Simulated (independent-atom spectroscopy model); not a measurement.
## X-ray reflectivity of Cr / SiO₂

Calculated: specular X-ray reflectivity by Parratt recursion with Névot-Croce roughness and Henke factors; no beam divergence or background; θ is the grazing angle of incidence, not 2θ. Photon energy 6930.3 eV; layers from the top.

```csv
layer,density (g/cm³),thickness (nm),roughness of its top (nm)
Cr,6.38,8.14,0.43
SiO₂,2.2,substrate,0.84
```

| θ (°) | log₁₀ R |
| --- | --- |
| 0.1 | -0.03 |
| 0.15 | -0.05 |
| 0.2 | -0.07 |
| 0.25 | -0.12 |
| 0.3 | -0.23 |
| 0.35 | -0.35 |
| 0.4 | -0.49 |
| 0.45 | -0.67 |
| 0.5 | -0.90 |
| 0.55 | -1.17 |
| 0.6 | -1.51 |
| 0.65 | -1.91 |
| 0.7 | -2.39 |
| 0.75 | -2.74 |
| 0.8 | -2.71 |
| 0.85 | -2.57 |
| 0.9 | -2.49 |
| 0.95 | -2.49 |
| 1 | -2.54 |
| 1.05 | -2.65 |
| 1.1 | -2.80 |
| 1.15 | -2.99 |
| 1.2 | -3.23 |
| 1.25 | -3.48 |
| 1.3 | -3.69 |
| 1.35 | -3.77 |
| 1.4 | -3.74 |
| 1.45 | -3.68 |
| 1.5 | -3.65 |
| 1.55 | -3.66 |
| 1.6 | -3.70 |
| 1.65 | -3.78 |
| 1.7 | -3.89 |
| 1.75 | -4.03 |
| 1.8 | -4.18 |
| 1.85 | -4.32 |
| 1.9 | -4.43 |
| 1.95 | -4.50 |
| 2 | -4.54 |
| 2.05 | -4.55 |
| 2.1 | -4.57 |
| 2.15 | -4.60 |
| 2.2 | -4.65 |
| 2.25 | -4.71 |
| 2.3 | -4.79 |
| 2.35 | -4.88 |
| 2.4 | -4.97 |
| 2.45 | -5.07 |
| 2.5 | -5.15 |
| 2.55 | -5.22 |

The reflectivity stays below one half from 0.35° on. Away from its ends the grid shows 2 minima deeper than 0.02 in log₁₀ R, and log₁₀ R is -5.2 at 2.55°.
